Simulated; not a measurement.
# Data sheet: TaS2 (DFT)

TaS₂:
```
TaS2
1.0
    3.29130     0.00000     0.00000
   -1.64565     2.85035     0.00000
    0.00000     0.00000     5.72365
Ta S
1 2
Direct
  0.00000   0.00000   0.00000
  0.66667   0.33333   0.73149
  0.33333   0.66667   0.26851
```

Space group P-3m1 (No. 164), CdI2 type; conventional cell a = 3.2913 Å, b = 3.2913 Å, c = 5.7237 Å, α = 90.00°, β = 90.00°, γ = 120.00°.

Method: LDA in a plane-wave PAW code. Geometry: relaxed at this level of theory. Other levels are named where they apply.

### Cell and energy

- Volume per atom: 17.90 Å³
- Density: 7.58 g/cm³
- Formation energy from the elements (no fitted shifts): -110 kJ/mol of atoms

### Electronic structure

- Electronic character: metallic (no gap)
- Density of states at the Fermi level: 0.48 states/eV per atom (mean over ±0.08 eV)

### Mechanics

* **Bulk modulus (Birch–Murnaghan fit)**: 44.7 GPa
* **Pressure derivative B′**: 11.3
* **Elastic constants (relaxed ions, GPa)**: C11 = 193, C12 = 35.2, C13 = 14.0, C14 = -8.1, C33 = 59.7, C44 = 23.0
* **Mechanical stability**: stable (all eigenvalues of C positive)
* **Hill bulk and shear moduli**: 54.5 and 42.5 GPa
* **Young's modulus**: 101 GPa
* **Poisson's ratio**: 0.19
* **Debye temperature from the elastic constants**: 297 K

### Phonons

- Highest zone-centre frequency: 378 cm^-1
- Zone-centre stability: no imaginary mode at Γ

This is a known high-temperature phase of the composition, computed here at zero pressure and temperature. Symmetry was held in the LDA relaxation. No spin polarisation was allowed. A crystal of weakly bound layers computed without a dispersion correction: the cell and the soft elastic constants depend strongly on that. With an odd number of electrons in the cell and no spin polarisation, the count alone makes it a metal. As this level gives no gap, shear constants depend on the k-mesh and smearing (Fermi–Dirac, 0.1 eV here). As this level gives no gap, phonon frequencies hold no LO–TO term and depend on the k-mesh and smearing (Fermi–Dirac, 0.1 eV here). The references are the lowest solids computed at this level, not always the standard phases. Scalar-relativistic: spin–orbit coupling is off unless named, which matters more the heavier the elements.

Potentials: the earlier of the program's two PAW sets. The files were generated under PBE; for other functionals the program regenerates the frozen cores, and for LDA and PBEsol the local potential too.
